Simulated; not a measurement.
WGeN4Si:
```xyz
7
Lattice="2.9403 0.0000 0.0000 -1.4702 2.5464 0.0000 0.0000 0.0000 41.0000" Properties=species:S:1:pos:R:3 pbc="T T F"
N      1.4702     0.8488    16.9266
Si     0.0000     0.0000    17.4007
N      0.0000     0.0000    19.1366
W      0.0000     1.6976    20.3717
N      0.0000     0.0000    21.6027
Ge     0.0000     0.0000    23.4511
N      1.4702     0.8488    24.0734
```
Free-standing layer in the xy plane with vacuum along z and no interaction between images.

Relaxed with r²SCAN+D4. Independent particles, no excitons; A = (ω/c) L ε₂ for a thin sheet at normal incidence, 0.1 eV broadening. This is the weak-absorption limit: where A reaches tens of per cent, it overstates the share of light that a free-standing sheet absorbs.

Task: Tabulate the absorbance from plane-wave PAW r²SCAN+D4.

Result: 

| E (eV) | A xx (%) |
|---|---|
| 0.2 | 0.0 |
| 0.4 | 0.0 |
| 0.6 | 0.0 |
| 0.8 | 0.0 |
| 1.0 | 0.0 |
| 1.2 | 0.0 |
| 1.4 | 0.0 |
| 1.6 | 0.0 |
| 1.8 | 0.0 |
| 2.0 | 0.0 |
| 2.2 | 0.2 |
| 2.4 | 4.3 |
| 2.6 | 6.2 |
| 2.8 | 9.8 |
| 3.0 | 8.6 |
| 3.2 | 11.9 |
| 3.4 | 11.1 |
| 3.6 | 11.1 |
| 3.8 | 11.7 |
| 4.0 | 12.8 |
| 4.2 | 15.1 |
| 4.4 | 22.5 |
| 4.6 | 17.2 |
| 4.8 | 8.6 |
| 5.0 | 14.7 |
| 5.2 | 11.9 |
| 5.4 | 10.5 |
| 5.6 | 4.0 |
| 5.8 | 9.4 |
| 6.0 | 8.1 |
| 6.2 | 12.6 |
| 6.4 | 14.1 |
| 6.6 | 22.4 |
| 6.8 | 23.8 |
| 7.0 | 30.5 |
| 7.2 | 38.7 |
| 7.4 | 32.2 |
| 7.6 | 29.6 |
| 7.8 | 23.8 |
| 8.0 | 24.6 |

Space group P3m1 (Janus MA2Z4-type). The layer was typed in or built on a layer type; whether it exists free-standing was not checked. The r²SCAN+D4 relaxation kept the symmetry of its start; its stability against distortions is not shown here. The run is not spin-polarised. Spin–orbit coupling is left out wherever it is not named.

Potentials: the later of the program's two PAW sets.
